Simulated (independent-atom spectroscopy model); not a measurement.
**SmBr₃: calculated X-ray and electron spectroscopy data**

Density 5.289 g/cm³ (from a DFT-relaxed cell); formula mass 390 g/mol; mass fractions Sm 38.5 %, Br 61.5 %.

**Photoelectron survey.** Simulated survey. Each area is atoms × Dirac-Hartree-Slater cross section × dipole angular factor (unpolarised light) × TPP-2M mean free path, with flat transmission and tabulated elemental binding energies, so there are no chemical shifts. The TPP-2M gap parameter is set to 0, which shortens the paths if the solid is an insulator. Listed are full shells bound by more than 14 eV, with kinetic energy above 150 eV and area above 1 % of the strongest (a doublet is listed only if both partners pass the cuts on binding and kinetic energy, and then whole if its stronger partner passes 1 %); Auger lines and the 2s levels of N, O and F are left out, and shallow levels are bands in real solids.

Conditions: photon energy 1253.6 eV, 45° between source and analyser.

Peaks as binding energy (eV) (assignment, relative intensity): 21.3 (Sm 5p, 7.7), 27.0 (Br 4s, 5.5), 37.4 (Sm 5s, 2.5), 69.0 (Br 3d5/2, 70.4), 70.0 (Br 3d3/2, 48.2), 129.0 (Sm 4d, 100.0), 182.0 (Br 3p3/2, 99.5), 189.0 (Br 3p1/2, 51.1), 247.4 (Sm 4p3/2, 31.5), 257.0 (Br 3s, 38.9), 265.6 (Sm 4p1/2, 14.0), 347.2 (Sm 4s, 10.9).

**X-ray fluorescence.** Simulated primary fluorescence of a thick homogeneous sample (Sherman equation, xraylib cascade cross sections); no secondary enhancement or detector response. Only a fixed set of main lines is modelled (Kα, Kβ; from Sc Lℓ, Lη, Lα, Lβ1-4,6,15, Lγ1-3; from Gd Mα and Mβ, which are rough), and Siegbahn partners within 80 eV are merged at their weighted mean. Lines under 1 keV or 0.3 % are left out.

Conditions: 12 keV photons, incidence 45°, take-off 45° from the surface.

```
energy (keV)  assignment  relative intensity  depth (μm)
       1.481    Br Lα1,2                0.61        0.47
       1.526      Br Lβ1                0.32        0.50
       4.993       Sm Lℓ                 3.2         3.3
       5.589       Sm Lη                 1.5         4.2
       5.633    Sm Lα1,2               100.0         4.2
       6.196      Sm Lβ4                 9.7         5.1
       6.206      Sm Lβ1                69.9         5.1
       6.317      Sm Lβ3                14.6         5.2
       6.370      Sm Lβ6                 1.2         5.3
       6.587   Sm Lβ2,15                22.4         5.7
       7.183      Sm Lγ1                10.8         4.6
       7.482    Sm Lγ2,3                 4.7         4.2
```

The depth is the 1/e sampling depth of each line in this geometry.

**Photon attenuation.** Calculated by the mixture rule from the Elam, Ravel and Sieber tables (narrow beam).

```
hν (keV)  μ/ρ (cm²/g)  half-value layer (mm)  photo (%)  coherent (%)  incoherent (%)
   8.048        221.6                0.00591       98.6           1.4             0.0
      10        126.5                 0.0104       98.0           1.9             0.1
    11.5        87.30                 0.0150       97.5           2.4             0.1
      20        47.88                 0.0274       97.5           2.3             0.2
   59.54        5.974                  0.219       94.5           3.6             2.0
      80        2.745                  0.477       91.0           4.7             4.3
     100        1.540                  0.851       86.8           5.7             7.4
   122.1       0.9338                   1.40       81.4           6.6            11.9
     585      0.08324                   15.7       13.1           3.9            83.1
```
